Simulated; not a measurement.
A starting guess for GaSb:

```xyz
2
Lattice="3.3287 0.0000 0.0000 0.0000 3.3287 0.0000 0.0000 0.0000 3.3287" Properties=species:S:1:pos:R:3 pbc="T T T"
Ga     0.0000     0.0000     0.0000
Sb     1.6643     1.6643     1.6643
```

Task: What pressure does the unnamed program at the PBE level (PAW) find here?

Result: 21.9 GPa.

Task: Cell and atoms are relaxed under the start's symmetry. What changes?

Result: The volume grows by 26.2 % and the energy changes by -264 meV/atom; space group Pm-3m. Structure at the end of this first relaxation, on a coarse k-mesh:
```xyz
2
Lattice="3.5975 0.0000 0.0000 0.0000 3.5975 0.0000 0.0000 0.0000 3.5975" Properties=species:S:1:pos:R:3 pbc="T T T"
Ga     0.0000     0.0000     0.0000
Sb     1.7988     1.7988     1.7988
```

The cell is a constructed one: a structure type filled with these elements; neither database checked (COD, Materials Project) lists it. It is not the phase usual at ambient conditions (space group No. 216). The cell was relaxed with PBE under the symmetry of its start; its stability against distortions is not shown here. Spin–orbit coupling is left out wherever it is not named.

Potentials: the later of the program's two PAW sets.
